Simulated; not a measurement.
## Ba2Tl5V3O12: a bulk modulus from differences

The cell was found from a structure generator's guess, not taken from experiment.

The calculation used DFT PBE, scalar-relativistic, plane waves, PAW. Settings of the last relaxation (22-atom cell): 420 eV, 4×4×4 k points, Gaussian smearing of 0.02 eV, no spin polarisation.

```cif
data_structure
_symmetry_space_group_name_H-M 'C2'
_symmetry_Int_Tables_number 5
_cell_length_a 12.9802
_cell_length_b 13.3538
_cell_length_c 6.0793
_cell_angle_alpha 90.000
_cell_angle_beta 109.303
_cell_angle_gamma 90.000
_cell_volume 994.53
loop_
_atom_site_label
_atom_site_type_symbol
_atom_site_symmetry_multiplicity
_atom_site_Wyckoff_symbol
_atom_site_fract_x
_atom_site_fract_y
_atom_site_fract_z
_atom_site_occupancy
Ba1 Ba 2 a 0.50000 0.02083 0.00000 1
Ba2 Ba 2 a 0.50000 0.70736 0.00000 1
V1 V 4 c 0.80150 0.14455 0.25735 1
V2 V 2 b 0.50000 0.92558 0.50000 1
Tl1 Tl 4 c 0.67732 0.17897 0.63726 1
Tl2 Tl 2 b 0.50000 0.48492 0.50000 1
Tl3 Tl 4 c 0.21821 0.90856 0.21892 1
O1 O 4 c 0.13358 0.12967 0.44275 1
O2 O 4 c 0.60197 0.00479 0.67706 1
O3 O 4 c 0.67077 0.75744 0.84635 1
O4 O 4 c 0.66240 0.13704 0.20594 1
O5 O 4 c 0.55197 0.86431 0.31356 1
O6 O 4 c 0.14783 0.05532 0.88601 1
```

The cell was set to several volumes, with shape and atoms relaxed at each where symmetry leaves them free. Pressure is positive in compression, and energies count from the lowest row.

```tsv
row	V (Å³/atom)	P (GPa)	ΔE (meV/atom)	gap on mesh (eV)
1	19.891	2.51	18.5	2.62
2	20.569	1.71	9.7	2.67
3	21.247	?	?	?
4	21.925	0.48	1.0	2.83
5	22.603	0.01	0.0	2.90
6	23.281	-0.36	0.7	2.97
7	23.959	-0.62	2.7	3.03
```

Question: Find B = −V·ΔP/ΔV from rows 4 and 6 and from rows 1 and 2, and from the two its slope B′ and its value B0 at zero pressure.

Answer: Rows 4 and 6 give −(21.925 + 23.281)/2 × (-0.36 − (0.48))/(23.281 − 21.925) = 14.0 GPa at a mean pressure of 0.06 GPa. Rows 1 and 2 give −(19.891 + 20.569)/2 × (1.71 − (2.51))/(20.569 − 19.891) = 23.9 GPa at a mean pressure of 2.11 GPa. So B′ = (23.9 − 14.0)/(2.11 − (0.06)) = 4.83 and B0 = 14.0 − 4.83 × (0.06) = 13.7 GPa. A third-order Birch–Murnaghan fit to all the energies gives B0 = 12.8 GPa and B′ = 6.5.

Question: Estimate the pressure and energy of row 3.

Answer: From row 5, V0 = 22.603 × (1 + (0.01)/13.7) = 22.619 Å³/atom. Murnaghan's form P = (B0/B′)·[(V0/V)^B′ − 1] gives (13.7/4.83) × [(22.619/21.247)^4.83 − 1] = 1.00 GPa; the computed pressure is 1.03 GPa, so the estimate is off by -0.03 GPa. The work of compression from row 4, with the mean of the two pressures, gives ΔE = 1.0 + (1.00 + 0.48)/2 × (21.925 − 21.247)/160.2 × 1000 = 4.1 meV/atom (1 eV/Å³ = 160.2 GPa); the computed value is 4.0 meV/atom.

Question: Fit the gap against pressure through the other rows and estimate it at the computed pressure of row 3.

Answer: Over the 6 rows the mean pressure is 0.6217 GPa and the mean gap is 2.837 eV. The sums of products of deviations are S_xx = 7.65 and S_xy = -0.9993, so the slope is -0.9993/7.65 = -0.1306 (r = -0.99, rms misfit 0.02 eV). At 1.03 GPa the line gives 2.837 + (-0.1306) × (1.03 − 0.6217) = 2.78 eV. The computed value is 2.75 eV, so the line is off by +0.03 eV, no more than the largest miss among the fitted rows (0.03 eV).

Spin–orbit coupling, which can matter for Tl, is left out. Kohn–Sham gaps at this level usually fall short of measured ones. The missing spin–orbit coupling can work the other way here. No Hubbard U is applied to the 3d shell of V. All volumes keep the k mesh of the relaxed cell. A later test with randomly moved atoms came back to the same energy, though modes that don't fit the test's cell weren't probed.

Wall time of the runs with 22 atoms in the input, where recorded: PBE single point, 14 s; PBE cell relaxation, 1.7 min; PBE fixed-volume relaxation (6 runs), 5.8 to 9.1 min each. They ran on 5 threads of Arm Neoverse V2. Launch command: `dft run input.yaml --threads 5 --pin off --max-ram 17920MiB --backend cpu --events-out ev --progress --plain --runs-dir out`. The times give a sense of scale, and aren't a controlled comparison. The hosts were shared, and the program was a development build.
